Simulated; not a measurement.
CrI₃ (R-3), relaxed and computed with several functionals (plane waves, PAW).

| functional | a (Å) | c (Å) | V (Å³/atom) | gap (eV) | ΔH_f (eV/atom) | spin order and moments (μB) |
|---|---|---|---|---|---|---|
| r²SCAN+D4 | 6.921 | 20.134 | 34.80 | 1.35 | -0.66 | ferromagnetic; net 0.75 per atom; largest site about 3.3 |
| PBE+D3(BJ) | 6.818 | 19.478 | 32.67 | 1.08 | -0.44 | ferromagnetic; net 0.75 per atom; largest site about 3.2 |
| PBEsol | 6.818 | 19.919 | 33.41 | 1.07 | -0.39 | ferromagnetic; net 0.75 per atom; largest site about 3.1 |

Spin orders computed, not proven ground states: CrI3, R-3 (Cr on 6c, I on 18f) with r²SCAN+D4 ferromagnetic; CrI3, R-3 (Cr on 6c, I on 18f) with PBE+D3(BJ) ferromagnetic; CrI3, R-3 (Cr on 6c, I on 18f) with PBEsol ferromagnetic. Weakly bound layers, chains or molecules computed without a dispersion correction, so cells and soft constants are ill determined: CrI3, R-3 (Cr on 6c, I on 18f) with PBEsol. All cells were relaxed under the symmetry of their starts (and spin orders); stability against distortions was not tested throughout. Spin–orbit coupling is left out wherever it is not named.

Potentials: the later of the program's two PAW sets.

The program is a plane-wave DFT code.

Formation energies count from the lowest solids of the elements computed at the same level, not from gases.
